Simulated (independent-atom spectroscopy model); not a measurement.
Model calculation of the refractive index n = 1 − δ + i β from Henke atomic scattering factors, independent atoms; the tables cover 30 eV to 30 keV.

The intended calculation: Li₃Ni₃TeO₈, density 4.891 g/cm³, photon energy 1486.7 eV.

Task: The run returned δ = 4.111e-05 and β = 1.021e-05. What was wrong with the input?

Result: The density was typed ten times too small, and δ and β scale with it. The sound input gives δ = 4.111e-04 and β = 1.021e-04. The typed input was:

```yaml
formula: Li3Ni3TeO8
density: 0.4891   # g/cm3
photon_energy: 1486.7   # eV
```
